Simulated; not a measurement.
Starting cell, SnS2 (CdI2 type):

```yaml
crystal:
  lattice:
    - [7.25207, 0.00000, 0.00000]
    - [-1.81302, 3.14024, 0.00000]
    - [0.00000, 0.00000, 5.57350]
  atoms:
    - { symbol: Sn, position: [0.00000, 0.00000, 0.00000] }
    - { symbol: Sn, position: [0.50000, 0.00000, 0.00000] }
    - { symbol: S, position: [0.16667, 0.66667, 0.26443] }
    - { symbol: S, position: [0.66667, 0.66667, 0.26443] }
    - { symbol: S, position: [0.33333, 0.33333, 0.73557] }
    - { symbol: S, position: [0.83333, 0.33333, 0.73557] }
```

In this cell atom 1 (Sn, nearest neighbour S at 2.560 Å; its periodic images, 3.6 Å or more away, move with it) is moved by s along Cartesian [111], unit vector (0.577, 0.577, 0.577); all other atoms and the cell stay fixed.

Computed with PBEsol-D3(BJ) (plane waves to 420 eV, PAW, scalar-relativistic). k mesh 9×9×5 (Γ-centred), Fermi-Dirac smearing 0.05 eV. The energy includes the smearing's −TS. F∥ is the force on the atom along that direction. SnS2 was relaxed with its symmetry unable to fall. The zero of ΔE is the undisplaced structure.

Estimate the ΔE (eV/cell) and F∥ (eV/Å) for s (Å) = -0.260, -0.156, 0.104, 0.156, 0.208, 0.260.


```json
[
 {"s (Å)": "-0.260", "ΔE (eV/cell)": "0.490", "F∥ (eV/Å)": "3.800"},
 {"s (Å)": "-0.156", "ΔE (eV/cell)": "0.175", "F∥ (eV/Å)": "2.256"},
 {"s (Å)": "0.104", "ΔE (eV/cell)": "0.078", "F∥ (eV/Å)": "-1.499"},
 {"s (Å)": "0.156", "ΔE (eV/cell)": "0.175", "F∥ (eV/Å)": "-2.256"},
 {"s (Å)": "0.208", "ΔE (eV/cell)": "0.313", "F∥ (eV/Å)": "-3.022"},
 {"s (Å)": "0.260", "ΔE (eV/cell)": "0.490", "F∥ (eV/Å)": "-3.800"}
]
```

(A displaced cell: forces are minus the slopes of the energy, force constants its curvatures, and phonons follow from these.)
